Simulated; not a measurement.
According to plane-wave PAW PBEsol, CaCd₂P₂ in the trigonal phase (P-3m1; Ca on 1a, Cd on 2d, P on 2d) relaxes to a = 4.247 Å, c = 6.928 Å. Against the elements it lies at -58 kJ/mol of atoms, with no fitted shifts.

The Kohn–Sham gap is 0.88 eV (direct). The valence maximum lies at Γ and the conduction minimum at Γ. The screened hybrid HSE06 puts the gap at 1.74 eV. Gap from PBEsol with spin–orbit coupling: 0.86 eV. Electrons at the band edge weigh 0.092, 0.092, 0.18 mₑ (principal values).

An equation-of-state fit gives a bulk modulus of 62.7 GPa. Perturbation theory gives ε∞ = 12.1 (xx = yy), 11.7 (zz). Born charges are Ca +2.74, Cd +1.93, P -3.30 e. Bader charges are Ca +1.39, Cd +0.44, P -1.14 e.

The workflow started from a Materials Project entry (that database holds measured and hypothetical structures alike); the Crystallography Open Database files this formula in space group No. 164, but the cells were not matched. Its standing as an ambient phase is unchecked. The PBEsol relaxation kept the symmetry of its start; its stability against distortions is not shown here. The references are the lowest solids computed at this level, not always the standard phases. Scalar-relativistic: spin–orbit coupling is off unless named, which matters more the heavier the elements.

Potentials: the later of the program's two PAW sets.
